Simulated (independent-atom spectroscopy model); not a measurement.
Calculated: specular X-ray reflectivity by Parratt recursion with Névot-Croce roughness and Henke factors; no beam divergence or background; θ is the grazing angle of incidence, not 2θ. Photon energy 10000 eV (λ = 1.2398 Å).

Question: A film of Pt lies on Al₂O₃ (density 3.95 g/cm³, roughness 0.73 nm). What thickness, density and surface roughness give this curve?

(θ (°), log₁₀ R): (0.100, -0.01), (0.150, -0.02), (0.200, -0.03), (0.250, -0.04), (0.300, -0.06), (0.350, -0.08), (0.400, -0.11), (0.450, -0.23), (0.500, -0.98), (0.550, -0.92), (0.600, -1.38), (0.650, -1.98), (0.700, -1.56), (0.750, -1.90), (0.800, -2.82), (0.850, -2.26), (0.900, -2.23), (0.950, -2.77), (1.000, -3.28), (1.050, -2.78), (1.100, -2.84), (1.150, -3.39), (1.200, -3.76), (1.250, -3.35), (1.300, -3.40), (1.350, -3.89), (1.400, -4.28), (1.450, -3.92), (1.500, -3.94), (1.550, -4.34), (1.600, -4.77), (1.650, -4.52), (1.700, -4.49), (1.750, -4.80), (1.800, -5.23), (1.850, -5.12), (1.900, -5.06), (1.950, -5.29), (2.000, -5.68), (2.050, -5.73), (2.100, -5.66), (2.150, -5.82), (2.200, -6.16), (2.250, -6.31), (2.300, -6.28), (2.350, -6.39), (2.400, -6.67), (2.450, -6.89), (2.500, -6.92), (2.550, -7.00)

Answer: The curve was made with thickness 16.3 nm, density 21.01 g/cm³ and roughness 0.58 nm. In a fit the fringe spacing fixes the thickness, the fringe contrast, and the critical angle where the film's is the higher one, the density, and the decay at high angle the roughness. Three successive clear minima on this grid, from 1.8° to 2.25°, give λ/(2Δsin θ) ≈ 16 nm without a refraction correction.
